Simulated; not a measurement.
FeS2 (marcasite type, space group Pnnm)

```
CELL_PARAMETERS angstrom
      4.36748     0.00000     0.00000
      0.00000     5.33315     0.00000
      0.00000     0.00000     3.34441
ATOMIC_POSITIONS crystal
  Fe 0.50000 0.50000 0.50000
  Fe 0.00000 0.00000 0.00000
  S  0.70718 0.87443 0.50000
  S  0.20718 0.62557 0.00000
  S  0.79282 0.37443 0.00000
  S  0.29282 0.12557 0.50000
```

In each cell atom 3 (S, nearest neighbour Fe at 2.192 Å; its periodic images, 3.3 Å or more away, move with it) moves by s·(-0.413, -0.911, 0.000) (towards the nearest neighbour), the rest being held.

The numbers are results of PBEsol (plane waves to 420 eV, PAW, scalar-relativistic), not measurements. k mesh 6×5×8 (Γ-centred), Fermi-Dirac smearing 0.05 eV. Energies are smeared free energies. Compression counts positive. Left out: 1 of 11 points, with atoms too close for the PAW data. FeS2 is run without spin polarisation. FeS2 was relaxed with its symmetry unable to fall. Relaxed FeS2 has the space group of a phase filed in the COD or a table of measured cells, and wasn't matched to it further. ΔE is measured from the undisplaced structure.

Predict the ΔE (meV/cell) and P (GPa) at s (Å) = -0.440, -0.264, -0.176, -0.088, 0.264, 0.352.


```json
[
 {"s (Å)": "-0.440", "ΔE (meV/cell)": "1517", "P (GPa)": "7.7"},
 {"s (Å)": "-0.264", "ΔE (meV/cell)": "569", "P (GPa)": "3.2"},
 {"s (Å)": "-0.176", "ΔE (meV/cell)": "259", "P (GPa)": "1.6"},
 {"s (Å)": "-0.088", "ΔE (meV/cell)": "66", "P (GPa)": "0.5"},
 {"s (Å)": "0.264", "ΔE (meV/cell)": "730", "P (GPa)": "3.6"},
 {"s (Å)": "0.352", "ΔE (meV/cell)": "1412", "P (GPa)": "7.0"}
]
```

(For displaced atoms, the force is minus the slope of the energy, and its curvature is a force constant, which sets phonon frequencies.)
